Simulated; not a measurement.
B6P:
```
B6P
1.0
    2.98472     1.72323     3.92951
   -2.98472     1.72323     3.92951
    0.00000    -3.44646     3.92951
B P
12 2
Direct
  0.18382   0.71754   0.18382
  0.81618   0.28246   0.81618
  0.18382   0.18382   0.71754
  0.81618   0.81618   0.28246
  0.71754   0.18382   0.18382
  0.28246   0.81618   0.81618
  0.01324   0.32623   0.01324
  0.98676   0.67377   0.98676
  0.01324   0.01324   0.32623
  0.98676   0.98676   0.67377
  0.32623   0.01324   0.01324
  0.67377   0.98676   0.98676
  0.40505   0.40505   0.40505
  0.59495   0.59495   0.59495
```

Relaxed with PBEsol. Independent-particle spectrum: no excitons, no local fields, no scissors shift; 0.1 eV broadening; ε₁ of the summed bands alone.

Q: Tabulate the dielectric function from DFT-PBEsol with PAW potentials.

A: 

```tsv
E (eV)	ε₁ xx	ε₂ xx	ε₁ zz	ε₂ zz
0.0	8.01	0.00	8.32	0.00
0.5	8.05	0.00	8.37	0.00
1.0	8.18	0.00	8.52	0.00
1.5	8.41	0.00	8.79	0.00
2.0	8.76	0.00	9.22	0.00
2.5	9.30	0.00	9.90	0.00
3.0	10.13	0.01	11.12	0.03
3.5	11.57	0.16	13.09	1.03
4.0	13.79	1.21	15.05	3.10
4.5	17.34	4.66	16.50	7.77
5.0	14.49	8.35	11.17	11.51
5.5	14.76	13.96	10.13	17.03
6.0	8.26	16.68	6.83	12.76
6.5	4.07	15.73	5.72	14.32
7.0	2.83	13.48	-0.79	18.88
7.5	-1.36	15.44	-4.54	11.01
8.0	-2.11	10.82	-2.27	7.91
8.5	-3.86	10.21	-3.06	7.47
9.0	-3.84	8.55	-2.23	7.28
9.5	-4.28	6.87	-2.45	5.74
10.0	-4.50	6.23	-2.50	7.22
10.5	-4.41	4.53	-3.74	5.17
11.0	-4.10	3.65	-3.69	4.07
11.5	-3.52	2.77	-3.37	3.61
12.0	-3.08	2.35	-3.29	2.77
```

With all bands, ε∞ without local fields is 8.08 (xx = yy), 8.39 (zz). DFPT, with local fields, gives 7.61 (xx = yy), 7.62 (zz).

Space group R-3m. The workflow started from a Materials Project entry (that database holds measured and hypothetical structures alike); the Crystallography Open Database copy checked does not list it. Whether it is the stable phase at ambient conditions was not checked. Symmetry was held in the PBEsol relaxation; whether a distortion lowers the energy is not shown.

Potentials: the earlier of the program's two PAW sets. The files were generated under PBE; for other functionals the program regenerates the frozen cores, and for LDA and PBEsol the local potential too.
